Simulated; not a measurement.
Fr (bcc)

Method: PBE with spin–orbit coupling; two-component spinors; PAW, 600 eV, Γ-centred 10×10×10 mesh, 0.05 eV Gaussian smearing. The datasets are the program's generated set soft_2.

```
Fr
1.0
    -3.32537    3.32537    3.32537
     3.32537   -3.32537    3.32537
     3.32537    3.32537   -3.32537
Fr
1
Cartesian
  0.0000 0.0000 0.0000
```

At this volume the pressure is -0.30 GPa; it isn't quite the equilibrium of this level of theory.

```
Space group                          : Im-3m (No. 229)
Volume                               : 147.09 Å³/atom
Band gap                             : zero (metallic)
Density of states at the Fermi level : 1.5 states/(eV·atom)
Magnetic state                       : non-magnetic
Site spin moments                    : none
```

The calculation's cell holds 19 valence electrons, an odd number. Without magnetic order each Kramers pair of bands takes two, so one stays part-filled and the crystal must be a metal.

Run time: the PBE single point with spin-orbit coupling behind this took 71 s (wall time) on 8 threads (processor not recorded). The program was a development build.
